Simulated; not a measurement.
## CmRu3 in the TiAl3-type structure

The computed numbers are results of PBEsol, scalar-relativistic (collinear spin) in a plane-wave PAW code at 420 eV, Γ-centred 10×10×10 mesh, 0.05 eV Gaussian smearing. The datasets are the program's generated set soft_2.

```
CELL_PARAMETERS angstrom
-2.04726 2.04726 4.00566
2.04726 -2.04726 4.00566
2.04726 2.04726 -4.00566
ATOMIC_POSITIONS crystal
Cm 0.00000 0.00000 0.00000
Ru 0.50000 0.50000 0.00000
Ru 0.75000 0.25000 0.50000
Ru 0.25000 0.75000 0.50000
```

This is a trial structure made by placing the elements on a prototype's sites, so it needn't be the stable form.

Magnetic state: ferromagnetic, site spin moments Cm 6.15; Ru -0.45, -0.43 μB.

At this volume the pressure is -11.6 GPa, so the search was stopped short, and this level's equilibrium lies at a smaller volume.

Path: Γ–X–P–N–Γ–M–S | S0–Γ | X–R | G–M, with Γ = (0.000, 0.000, 0.000), X = (0.000, 0.000, 0.500), P = (0.250, 0.250, 0.250), N = (0.000, 0.500, 0.000), M = (0.500, 0.500, -0.500), S = (0.315, 0.685, -0.315), S0 = (-0.315, 0.315, 0.315), R = (-0.131, 0.131, 0.500), G = (0.500, 0.500, -0.131) in reciprocal vectors of the calculation's cell.

Question: Is it a metal or an insulator, and if it has a gap, where are the band edges on this path?

Answer: A metal: bands cross the Fermi level.

Bands as a text map, energy in eV from the Fermi level (dashes), each leg drawn with the same width, + spin up, o spin down, # both:
```
  3.75 | o  ++##########+#oo  o+   +  +++    +o  +      o   ##########+  o   
  3.50 | ++o  o    +++ +o + oo  o+                ++++   o     o             
  3.25 |       ++++     +  ++ +   o    o      +         +   ++  o        +   
  3.00 |  o+oo+o         o   +  +      +       o       o +  o ++ o      o    
  2.75 |      o oo       +     o  +     o       o      +     ooo+ o          
  2.50 |   o+#    o       o ooo+ o       o     + o    o o       o# oo oo     
  2.25 |  + ooo#oooooooooo#ooo#oo         oooooooooooo+o    ##oooo#ooooo#oooo
  2.00 |oooooo#o##ooo   ooo###oooooooooo#ooooooo######oooooooo###oo##oooooooo
  1.75 |##oooooooo#ooooooo###o  o#o##########oo +   oooo#o##ooooo#######ooo##
  1.50 |oo#+  oooooo     +   ooooo#oooooooooo#++ +##   oo#oooooooooooo# +o#oo
  1.25 |   ++#    o# ++++  oo#+++#o     #+++#+###o  +   #o            +##++#+
  1.00 |  oo# ++++++#    oo + o++o     +++ #+o+ o#     +o   +++    +++##+####
  0.75 |   oooooo#o++##oo  + oooo    ++  ## oo##o ooo#+#    ooo+++++++o#o##+ 
  0.50 |+++  ++++  oo+ +  + #++++++++  ++o#############++++++++####ooo  ooo##
  0.25 |#++++ #o#ooo #+##+##+++++ +######   +++#+#+++++ ++##oooo#o+   #ooo++ 
  0.00 |-o+--#---++-######++--++-+o---+oo####oo-++oo---+-o----++--o##o--+####
 -0.25 |ooo+++++++ ##ooo##+   oo#ooooooo   o#+ooo+++#+++oooo++ oooooo++ ++#oo
 -0.50 |  o## ######++++##ooooo##++  +ooo+   ++ oo   + ##   ###ooo   o +##+  
 -0.75 |###+##ooo#ooo####++##++++o###o  +o    +++ ##oo#o####ooo+++++++++#+   
 -1.00 |####oo#+##++++++ ##++##o#++##o +  oooooo#+++##ooo###+++++++++++# oooo
 -1.25 |+#o##+#ooo   +++++ #########++++##+++##++#++++#+###+ooooo#####oo###++
 -1.50 |#+++###+++####+##### ++#++++##oo      oooooo+o #+++#++++++#oo#oo#o   
 -1.75 |++# +#+#######oooo### #+++++++##+++++++##+###o++++++###########oo++++
 -2.00 |o#++++#o##########++########oo++#++++++++#########oooo#########++++++
 -2.25 |+#  +##++#++#############++++++ +#+++++##++++#+++++++++####++#+#+#+++
 -2.50 |###o##oo#####++#+######oo#+##     ##### ++   #oo####ooo##++##+    ###
 -2.75 |  ###o #+       #o+o##+++ #  #            #####+#+  #####o###   #    
 -3.00 |  +# +#+#o       +###o####               #######    +++#######   o   
        Γ      X      P      N      Γ      M      SS       ΓX      RG       M
```

Without a U the 5f levels of Cm lie too near the Fermi level, so their share of the states there, and what hangs on it, is overstated. No spin–orbit coupling, a notable omission for heavy elements. Site moments are of spin, integrated over atomic spheres. Only parallel moments were tried, so the real magnetic order may be another.

The open shells may stand above their lowest state.

The run behind this (4 atoms in its input, 2 SCF iterations) took 29 s on 4 threads (processor not recorded). The program was a development build.
